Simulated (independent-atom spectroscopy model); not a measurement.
# Data sheet for Ba₂CuTeO₆ from an independent-atom model

Density 6.909 g/cm³ (from a cell in the Crystallography Open Database); formula mass 562 g/mol; mass fractions Ba 48.9 %, Cu 11.3 %, Te 22.7 %, O 17.1 %.

**Ion backscattering.** Calculated for a thin film: kinematic factor at the mean atomic weight, Rutherford cross section in the laboratory frame with L'Ecuyer screening, area = atoms × cross section. Energy loss, isotope splitting and nuclear resonances are left out, resolution is ideal, and atoms about as light as the ion give no peak.

Conditions: 1 MeV ⁴He ions, scattering angle 170°.

```
energy (keV)  assignment  relative intensity  kinematic factor  cross section (b/sr)
         362           O                 5.5            0.3625                 0.296
         779          Cu                13.5            0.7785                  4.35
         883          Te                43.2            0.8829                  13.9
         891          Ba               100.0            0.8907                  16.1
```

**Neutron scattering length density.** Calculated from tabulated bound coherent scattering lengths (real part) and cross sections, with absorption scaled as 1/v; nuclear scattering only.

Wavelength 1.798 Å.

| Item | Value |
| --- | --- |
| Scattering length density | 4.32 × 10⁻⁶ Å⁻² |
| Critical q | 0.0147 Å⁻¹ |
| Absorption coefficient | 0.0791 cm⁻¹ |
| Incoherent coefficient | 0.00696 cm⁻¹ |
| N × coherent cross section (no crystal structure) | 0.323 cm⁻¹ |
| 1/e length, absorption and incoherent | 116 mm |
| X-ray scattering length density at Cu Kα (rₑNΣf₁, Henke) | 49.5 × 10⁻⁶ Å⁻² |
